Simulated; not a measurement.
A starting guess for Eu:

```xyz
1
Lattice="-2.3050 2.3050 2.3050 2.3050 -2.3050 2.3050 2.3050 2.3050 -2.3050" Properties=species:S:1:pos:R:3 pbc="T T T"
Eu     0.0000     0.0000     0.0000
```
Starting moments (μB, in the order of the atoms Eu): 7.0.

Problem. What pressure does LDA in a plane-wave PAW code find here?

Solution. -3.6 GPa.

Problem. Cell and atoms are relaxed under the start's symmetry. What changes?

Solution. The volume shrinks by 29.2 % and the energy changes by -210 meV/atom; space group Im-3m. Structure at the end of this first relaxation, on a coarse k-mesh:
```xyz
1
Lattice="-2.0547 2.0547 2.0547 2.0547 -2.0547 2.0547 2.0547 2.0547 -2.0547" Properties=species:S:1:pos:R:3 pbc="T T T"
Eu     0.0000     0.0000     0.0000
```

The cell was relaxed with LDA under the symmetry of its start. The runs shown start from the moments given; the last run of the workflow is ferromagnetic, chosen from 3 collinear starts compared on coarse meshes (ties went to the first, and starts can fall back to one state), not a proven ground state. Textbook magnetic order: helical. Caveat: open 4f shells can settle in a state that is not the lowest. No Hubbard U is applied. Scalar-relativistic: spin–orbit coupling is off unless named, which matters more the heavier the elements.

Potentials: the later of the program's two PAW sets.
